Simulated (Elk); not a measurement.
# Doping YTe through the nuclear charge of Te

The nuclei carry fractional charges, and the cell as many electrons: an alchemical model of alloying.

The cell is held:

```
cell (Å)
  0.0000 3.0400 3.0400
  3.0400 0.0000 3.0400
  3.0400 3.0400 0.0000
atom  nuclear charge  fractional position
  1  39.00  0.5000 0.5000 0.5000
  2  52.00  0.0000 0.0000 0.0000
```

The cell is entry 1539910 of the Crystallography Open Database, unrelaxed; the entry departs somewhat from later or room-temperature determinations.

Computed with Elk 11.2.3 (with local patches); functional PBEsol, scalar-relativistic. Settings: a Γ-centred 9×9×9 k mesh, Fermi–Dirac smearing of 0.054 eV, R·Kmax = 7.5, lmax = 8, sphere radii Y 2.72, Te 2.72 bohr, no spin polarisation. Methods: all-electron APW+lo with Dirac cores.

Spin–orbit coupling is left out of the bands (the Dirac cores keep it), which matters for the heavy atoms. Elk's basis wasn't converged run by run.

Atom 2 changes charge, and the electrons follow. A fractional atom takes the basis of the next heavier element. The Y 3d5/2 level counts as depth below the Fermi level (valence top where gapped). N(EF) comes from the interpolated density of states, gaps from the mesh and a band path.

| charges | gap (eV) | N(EF), interpolated DOS (states/eV/atom) | sphere electrons − Z, atom 2 | interstitial electrons | Y 3d5/2 (eV) |
| --- | --- | --- | --- | --- | --- |
| 51.60 (Sb–Te) | 0.00 | 0.44 | -1.428 | 3.400 | ? |
| 51.80 (Sb–Te) | 0.00 | 0.52 | -1.444 | 3.405 | 145.83 |
| 51.90 (Sb–Te) | 0.00 | ? | -1.453 | 3.407 | 145.87 |
| 51.95 (Sb–Te) | 0.00 | 0.58 | -1.458 | 3.408 | 145.88 |
| 52.00 (Te) | 0.00 | 0.61 | -1.462 | 3.408 | 145.90 |
| host + -0.05 e on a uniform background | 0.00 | 0.59 | -1.471 | 3.384 | 145.90 |

Problem. What belongs in the row "51.60 (Sb–Te)", column "Y 3d5/2 (eV)"?

Solution. 145.75.

Problem. What belongs in the row "51.90 (Sb–Te)", column "N(EF), interpolated DOS (states/eV/atom)"?

Solution. 0.56.

Problem. Test the rigid-band picture on the row 51.95 (Sb–Te).

Solution. It removes 0.05 electrons a cell. With a mean N(EF) of 1.19 states/eV a cell, rigid bands would move the Fermi level by -0.04 eV. The Y 3d5/2 level deepens by -0.02 eV. The two needn't agree, since the added charge also shifts the potential at the watched atom.

Time and hardware: 6 timed runs behind this (inputs of 2 atoms) took 29 to 30 s of wall time each (median 29 s), on one thread of Arm Neoverse N1. Launch command: `OMP_NUM_THREADS=1 elk`. The machines were shared with other jobs, which can slow a run.
